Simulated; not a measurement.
ZrO₂:
Space group P4₂/nmc, origin choice 1 (No. 137); a = 3.5576 Å, b = 3.5576 Å, c = 5.1108 Å, α = 90.00°, β = 90.00°, γ = 90.00°

```json
[
 {"atom": "Zr", "site": "2a", "symmetry": "-4m2", "x": "0.0000", "y": "0.0000", "z": "0.0000"},
 {"atom": "O", "site": "4d", "symmetry": "2mm.", "x": "0.0000", "y": "0.5000", "z": "0.2071"}
]
```

Relaxed at zero pressure with LDA in a plane-wave PAW code.

Q: The volume is lowered by 3 % and shape and atoms relax at that volume. What pressure results, and how do the axes share the change?

A: 6.8 GPa; a -0.8 %, b -0.8 %, c -1.4 %; the energy rises by 7 meV/atom.

Q: The gap sampled on the k-mesh is 3.98 eV before. And after?

A: 3.93 eV.

Q: Give the new structure.

A: 
Space group P4₂/nmc, origin choice 1 (No. 137); a = b = 3.5280 Å, c = 5.0409 Å, α = β = γ = 90.00°

```
atom  site  symmetry       x       y       z
----  ----  --------  ------  ------  ------
Zr      2a      -4m2  0.0000  0.0000  0.0000
O       4d      2mm.  0.0000  0.5000  0.2146
```

The phase is kept; no other phase was compared at this pressure.

Space group P4_2/nmc. This is a known high-temperature phase of the composition, computed here at zero temperature. Symmetry was held in the LDA relaxation; its stability against distortions is not shown here. The run is not spin-polarised. Spin–orbit coupling is left out wherever it is not named.

Potentials: the later of the program's two PAW sets.
